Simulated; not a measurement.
AlB2 (space group P6/mmm)

```yaml
crystal:
  lattice:
    - [3.00770, 0.00000, 0.00000]
    - [-1.50385, 2.60475, 0.00000]
    - [0.00000, 0.00000, 3.28931]
  atoms:
    - { symbol: Al, position: [0.00000, 0.00000, 0.00000] }
    - { symbol: B, position: [0.66667, 0.33333, 0.50000] }
    - { symbol: B, position: [0.33333, 0.66667, 0.50000] }
```

Equation-of-state scan: isotropic scaling of the cell above, V₀ being its volume. Symmetry pins the atoms to their sites.

Computed with PBE (plane waves to 420 eV, PAW, scalar-relativistic). k mesh 18×18×14 (Γ-centred), Fermi-Dirac smearing 0.05 eV. E stands for the smeared free energy. AlB2 was relaxed with its symmetry unable to fall. The PAW data are the program's earlier set. ΔE is measured from the relaxed starting cell.

### Question
Give the computed ΔE (meV/atom) at V/V₀ = 0.940, 0.955, 1.015, 1.030, 1.060.

### Answer
```json
[
 {"V/V₀": "0.940", "ΔE (meV/atom)": "20"},
 {"V/V₀": "0.955", "ΔE (meV/atom)": "11"},
 {"V/V₀": "1.015", "ΔE (meV/atom)": "1"},
 {"V/V₀": "1.030", "ΔE (meV/atom)": "4"},
 {"V/V₀": "1.060", "ΔE (meV/atom)": "17"}
]
```

(A scan under strain: stresses follow from slopes of the energy per volume, elastic moduli from its curvatures.)
